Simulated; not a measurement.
Consider the following.

KCl:
```cif
data_Cl4K4
_chemical_formula_sum 'K4 Cl4'
_space_group_name_H-M_alt 'Fm-3m'
_space_group_IT_number 225
_space_group_name_Hall '-F 4 2 3'
_cell_length_a 6.34470
_cell_length_b 6.34470
_cell_length_c 6.34470
_cell_angle_alpha 90.000
_cell_angle_beta 90.000
_cell_angle_gamma 90.000
loop_
_atom_site_label
_atom_site_type_symbol
_atom_site_symmetry_multiplicity
_atom_site_Wyckoff_symbol
_atom_site_fract_x
_atom_site_fract_y
_atom_site_fract_z
_atom_site_occupancy
K1 K 4 a 0.00000 0.00000 0.00000 1
Cl1 Cl 4 b 0.50000 0.50000 0.50000 1
```
(The calculation used a cell of 2 atoms; values per cell refer to that cell.)

This is the HSE06-relaxed structure.

Task: All from DFT-HSE06 with PAW potentials, unless another level is named. Give the Bader charges.

Result: K +0.86, Cl -0.86 e.

The cell was relaxed with HSE06 under the symmetry of its start.

Potentials: the later of the program's two PAW sets.
